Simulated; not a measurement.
# Cm2Ge in the antifluorite structure

Level of theory: DFT, PBE with spin–orbit coupling, two-component spinors; plane waves to 420 eV with PAW datasets, Γ-centred 10×10×10 mesh, 0.05 eV Gaussian smearing. The datasets are the program's generated set soft_2.

```yaml
crystal:
  lattice:
    - [0.00000, 3.50720, 3.50720]
    - [3.50720, 0.00000, 3.50720]
    - [3.50720, 3.50720, 0.00000]
  atoms:
    - { symbol: Cm, position: [0.25000, 0.25000, 0.25000] }
    - { symbol: Cm, position: [0.75000, 0.75000, 0.75000] }
    - { symbol: Ge, position: [0.00000, 0.00000, 0.00000] }
```

This is a trial structure made by placing the elements on a prototype's sites, so it needn't be the stable form.

Starting moments: Cm 7.0 μB on each such atom, all parallel. Spin axis [001] (Cartesian).

The run ends ferromagnetic, with site spin moments Cm 5.99 μB.

The pressure at this geometry is -0.8 GPa.

Task: Which orbitals carry the states at the Fermi level, and how many states are there?

Result: Within 0.1 eV of it: Cm 6d 59 %, Cm 5f 32 % (shares among the projected shells). The density of states at the Fermi level is about 2.9 states/eV per cell, averaged over 0.3 eV.

Density of states (tetrahedra, averaged over 0.5 eV; states/eV per cell of 3 atoms; energy in eV from the Fermi level; projections on Löwdin-orthogonalised atomic orbitals, summed over sites):

```csv
E,total,Cm 5f j=7/2,Cm 5f j=5/2,Cm 6d,Ge 4p,Cm 7s
-4.60,0.1,0.0,0.0,0.0,0.0,0.0
-4.10,1.0,0.1,0.2,0.3,0.3,0.2
-3.60,8.1,1.1,5.7,0.4,0.6,0.3
-3.10,12.5,3.7,6.9,0.7,0.8,0.3
-2.60,8.5,4.8,2.2,0.5,0.6,0.2
-2.10,5.0,2.5,0.2,1.0,1.0,0.2
-1.60,3.1,0.4,0.2,1.1,1.3,0.1
-1.10,2.0,0.2,0.1,0.9,0.7,0.0
-0.60,2.0,0.0,0.0,1.5,0.2,0.0
-0.10,2.7,0.3,0.3,1.7,0.1,0.1
0.40,10.2,3.5,4.2,2.0,0.2,0.2
0.90,11.3,6.3,2.7,1.8,0.2,0.2
1.40,10.5,7.3,0.9,1.8,0.2,0.2
1.90,3.2,0.8,0.1,1.8,0.2,0.2
2.40,3.3,0.3,0.1,2.4,0.2,0.2
```

Of the 7.13 f electrons on Cm, 3.89 have j = 5/2 and 3.24 have j = 7/2, a share of 55 % in j = 5/2. Without spin–orbit coupling the share would be 6/14 = 43 %, in the jj limit 84 %, so the shell stands 28 % of the way to jj coupling; exchange, which aligns spins across both levels, holds it back.

Without a U the 5f levels of Cm lie too near the Fermi level, so their share of the states there, and what hangs on it, is overstated. Site moments are of spin, integrated over Gaussian weights of 0.5 Å, which gives about a tenth less on f atoms than spheres do.

The open shells may stand above their lowest state.

On the Cm 5f shell the spin moment is 6.46 μB and the orbital moment 0.24 μB, parallel to it, 6.70 μB net (projected on atomic orbitals, along the moments' axis).

Timing: of two timed runs behind this (inputs of 3 atoms), the shorter took 44 s of wall time and the longer 3.6 min, on 2 threads (processor not recorded). Among them: PBE single point with spin-orbit coupling, 3.6 min. The program was a development build.
